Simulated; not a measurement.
**AcAs in the WC-type structure**

Level of theory: DFT, PBE, scalar-relativistic, no spin polarisation; plane waves to 600 eV with PAW datasets, Γ-centred 10×10×8 mesh, 0.05 eV Gaussian smearing; PAW files: the program's generated set soft_2.

```
Ac As
1.0
     4.38620    0.00000    0.00000
    -2.19310    3.79856    0.00000
     0.00000    0.00000    4.01696
Ac As
1 1
Direct
  0.00000 0.00000 0.00000
  0.66667 0.33333 0.50000
```

The structure was built from a prototype; whether the compound forms in it isn't claimed.

The cell above was scaled in volume, and shape and atoms were relaxed at each volume within its symmetry. Energies are counted from the cell above.

Cell and atoms are those of this level's equilibrium.

```tsv
V (Å³/atom)	ΔE (meV/atom)	P (GPa)
31.62	18.6	3.4
32.13	9.6	2.4
32.79	2.3	1.1
33.46	0.0	0.0
34.13	2.2	-1.0
34.80	8.4	-1.9
35.81	24.5	-3.2
36.81	47.7	-4.2
```

Problem. What do the points give for the equilibrium volume, the bulk modulus and its pressure derivative (third-order Birch–Murnaghan)?

Solution. V0 = 33.46 Å³/atom, B0 = 54 GPa, B0′ = 4.0.

B0·V0 = 53.6 GPa × 33.46 Å³ = 11.19 eV/atom sets the scale: near the minimum ΔE ≈ ½ B0 V0 x², with x = V/V0 − 1, and a pressure of 0.5 GPa squeezes the volume by about 1 %. At the ends of the curve: x = −5.5 % predicts 16.9 meV/atom and the run gives 18.6; x = +10.0 % predicts 56.0 meV/atom and the run gives 47.7. The curve is steeper than the parabola on the compressed side and flatter on the expanded side: the bulk modulus rises with pressure.

For elements this heavy, spin–orbit coupling would shift levels and gaps; it isn't included here.

Wall times with 2 atoms in the input, where recorded: PBE fixed-volume relaxation (7 runs), 24 to 30 s each; PBE single point, 33 s. They ran on 2 threads of Intel Xeon Platinum 8488C (Sapphire Rapids). Launch command: `dft run input.yaml --threads 2 --pin off --max-ram 3072MiB --backend cpu --events-out ev --progress --plain --runs-dir out`. The times give a sense of scale, and aren't a controlled comparison. The hosts were shared, so the times are rough. The program was a development build.
